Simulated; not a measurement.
HgO (space group P3_121)

```yaml
crystal:
  lattice:
    - [3.52140, 0.00000, 0.00000]
    - [-1.76070, 3.04963, 0.00000]
    - [0.00000, 0.00000, 8.61655]
  atoms:
    - { symbol: Hg, position: [0.00000, 0.24616, 0.16667] }
    - { symbol: Hg, position: [0.75384, 0.75384, 0.50000] }
    - { symbol: Hg, position: [0.24616, 0.00000, 0.83333] }
    - { symbol: O, position: [0.00000, 0.53463, 0.66667] }
    - { symbol: O, position: [0.46537, 0.46537, 0.00000] }
    - { symbol: O, position: [0.53463, 0.00000, 0.33333] }
```

The atoms are displaced by Q × the pattern below (from a DFPT mode at Γ, largest move 1; Q in Å), at fixed cell.

```csv
atom,x,y,z
Hg1,-0.728,-0.420,-0.022
Hg2,0.728,-0.420,-0.022
Hg3,0.000,0.840,-0.022
O4,0.833,0.481,0.273
O5,-0.833,0.481,0.273
O6,0.000,-0.962,0.273
```

Calculation: LDA (plane waves to 420 eV, PAW, scalar-relativistic). k mesh 11×11×4 (Γ-centred), Fermi-Dirac smearing 0.05 eV. The energy includes the smearing's −TS. Compression counts positive. HgO was relaxed with its symmetry unable to fall. Spin-orbit coupling is left out, though Hg is heavy. This structure of HgO comes from the Materials Project and wasn't matched to a measured cell, so whether it has been observed is unchecked; the measured ambient cells at hand have space group No. 62. ΔE is measured from the undisplaced structure.

```tsv
Q (Å)	P (GPa)	−dE/dQ from forces (eV/Å)	ΔE (meV/cell)
-0.100	-0.11	0.254	…
-0.083	-0.08	0.210	…
-0.067	-0.05	0.167	5.6
-0.050	-0.03	0.125	3.1
-0.033	-0.01	0.083	1.4
-0.017	-0.01	0.042	0.3
0.000	0.00	0.000	0.0
0.017	-0.01	-0.042	0.3
0.033	-0.01	-0.083	1.4
0.050	-0.03	-0.125	3.1
0.067	-0.05	-0.167	5.6
0.083	-0.08	-0.210	…
0.100	-0.11	-0.254	…
```

Task: Complete the blanks.

Result: 
- -0.100, ΔE (meV/cell): 12.6
- -0.083, ΔE (meV/cell): 8.7
- 0.083, ΔE (meV/cell): 8.7
- 0.100, ΔE (meV/cell): 12.6

(A displaced cell: forces are minus the slopes of the energy, force constants its curvatures, and phonons follow from these.)
